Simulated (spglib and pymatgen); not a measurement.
SrIr2: a form to analyse

Space group Fd-3m, origin choice 1 (No. 227); a = b = c = 7.7110 Å, α = β = γ = 90.00°

```tsv
atom	site	symmetry	x	y	z
Sr	8a	-43m	0.0000	0.0000	0.0000
Ir	16d	.-3m	0.6250	0.6250	0.6250
```

Task: Which reflections appear in the electron diffraction pattern down [101]?

Result: one of each Friedel pair, out to 0.67 1/Å (kinematic intensities, thin crystal, no double diffraction; above 0.5 % of the strongest):

```csv
hkl,g (1/Å),d (Å),I (%)
1 1 -1,0.225,4.452,9.4
1 -1 -1,0.225,4.452,9.4
2 0 -2,0.367,2.726,16
1 3 -1,0.430,2.325,58
1 -3 -1,0.430,2.325,58
2 2 -2,0.449,2.226,100
2 -2 -2,0.449,2.226,100
040,0.519,1.928,37
3 1 -3,0.565,1.769,5.2
3 -1 -3,0.565,1.769,5.2
2 4 -2,0.635,1.574,5.5
2 -4 -2,0.635,1.574,5.5
3 3 -3,0.674,1.484,26
3 -3 -3,0.674,1.484,26
1 5 -1,0.674,1.484,26
1 -5 -1,0.674,1.484,26
```

The structure is the DFT-relaxed one (GGA, GGA+U or r2SCAN) of Materials Project entry mp-318. Worked out with spglib and pymatgen to 0.01 Å.
